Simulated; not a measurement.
A starting guess for Ag:

```
CELL_PARAMETERS angstrom
      0.00000     2.04500     2.04500
      2.04500     0.00000     2.04500
      2.04500     2.04500     0.00000
ATOMIC_POSITIONS crystal
  Ag 0.00000 0.00000 0.00000
```

Question: What pressure does PBEsol in a plane-wave PAW code find here?

Answer: -3.0 GPa.

Question: Cell and atoms are relaxed under the start's symmetry. What changes?

Answer: The volume shrinks by 2.7 % and the energy changes by -4 meV/atom; space group Fm-3m. Structure at the end of this first relaxation, on a 14×14×14 k-mesh:
```
CELL_PARAMETERS angstrom
      0.00000     2.02653     2.02653
      2.02653     0.00000     2.02653
      2.02653     2.02653     0.00000
ATOMIC_POSITIONS crystal
  Ag 0.00000 0.00000 0.00000
```

The cell was relaxed with PBEsol under the symmetry of its start. No spin polarisation was allowed.

Potentials: the later of the program's two PAW sets.
